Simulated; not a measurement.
Te3Pb2: competing structures

Level of theory: DFT PBE, scalar-relativistic, plane waves, PAW. Settings: cutoff 420 eV, Γ-centred meshes spaced at most about 0.3 Å⁻¹, and about 0.25 Å⁻¹ or finer for metals (2π included), Gaussian smearing. No spin polarisation.

Energies over the elements count from the elements' standard structures at the same level, with no fitted energy shifts.

All energies are static (0 K, no zero-point motion). Larger cells and other orderings weren't all tried, so the list isn't exhaustive. No dispersion correction is applied, so the spacing and binding between layers, chains or molecules are poorly described (R-3m), and this can change margins and order among such cells. Spin–orbit coupling, which can matter for Pb and Te, is left out. The reference form of Te is held partly by dispersion forces, which this level lacks.

Invented guesses were relaxed alike, and ends that match in structure were merged. ΔE counts from the first row. Coordination counts Te atoms around Pb (those within 1.25 times the shortest such distance or 1.15 times the sum of covalent radii, 1.27 where that leaves under three; the shortest distance is added where it exceeds 1.18 times the sum of covalent radii; a slash parts the counts of unlike sites). The ends were matched against large subsets of the Crystallography Open Database and the Materials Project, so a missing match doesn't prove that a structure is unreported.

| # | reached from | type and space group | atoms | Å³/atom | coordination | ΔE (meV/atom) | gap on mesh (eV) | in databases |
| --- | --- | --- | --- | --- | --- | --- | --- | --- |
| 1 | P2Rh3 type (P-4m2) | P-4m2 (No. 115) | 5 | 35.9 | Pb 7 | 0 | 0.00 | no match |
| 2 | Cu3Te2 type (P4mm) | P4mm (No. 99) | 5 | 39.2 | Pb 5/8 from 3.4 Å | 37 | 0.00 | no match |
| 3 | random cell | R-3m (No. 166) | 5 | 76.8 | Pb 3 | 426 | 0.00 | no match |
| 4 | random cell | Pm-3m (No. 221) | 5 | 40.2 | Pb 6/12 from 4.1 Å | 460 | 0.00 | no match |

The lowest: Space group P-4m2 (No. 115), tetragonal, a = 4.685 Å, c = 8.185 Å. Around Te on a site of symmetry -4m2 lie 4 Pb at 3.31 Å and 4 Te at 3.53 Å; around Te on a site of symmetry 2mm lie 5 Pb at 3.20–3.33 Å and 2 Te at 3.53 Å; Pb has 7 Te at 3.20–3.33 Å. Its energy over the elements is −0.10 eV/atom. A negative formation energy is needed for stability but isn't enough: competing phases decide. An observed structure of this formula, if there is one, may be missing.

```cif
data_structure
_symmetry_space_group_name_H-M 'P-4m2'
_symmetry_Int_Tables_number 115
_cell_length_a 4.6847
_cell_length_b 4.6847
_cell_length_c 8.1847
_cell_angle_alpha 90.000
_cell_angle_beta 90.000
_cell_angle_gamma 90.000
_cell_volume 179.63
loop_
_atom_site_label
_atom_site_type_symbol
_atom_site_symmetry_multiplicity
_atom_site_Wyckoff_symbol
_atom_site_fract_x
_atom_site_fract_y
_atom_site_fract_z
_atom_site_occupancy
Te1 Te 1 a 0.00000 0.00000 0.00000 1
Te2 Te 2 g 0.50000 0.00000 0.67683 1
Pb1 Pb 2 g 0.50000 0.00000 0.28527 1
```

The second: Space group P4mm (No. 99), tetragonal, a = 4.674 Å, c = 8.975 Å. Te on a site of symmetry 2mm is surrounded by 2 Pb at 3.22 Å, 4 Te at 3.30 Å and 2 Pb at 3.51 Å; Te on a site of symmetry 4mm is surrounded by 1 Pb at 3.18 Å and 4 Pb at 3.44 Å; Pb on its first site has 5 Te at 3.18–3.22 Å; Pb on its second site has 8 Te at 3.44–3.51 Å. Counting Te atoms around Pb, the first has Pb 7 and the second has Pb 5/8 from 3.4 Å. Cells relaxed within their symmetry can be saddle points. Some structure types and database cells were kept out of the candidates from the start, so a known form may be missing.
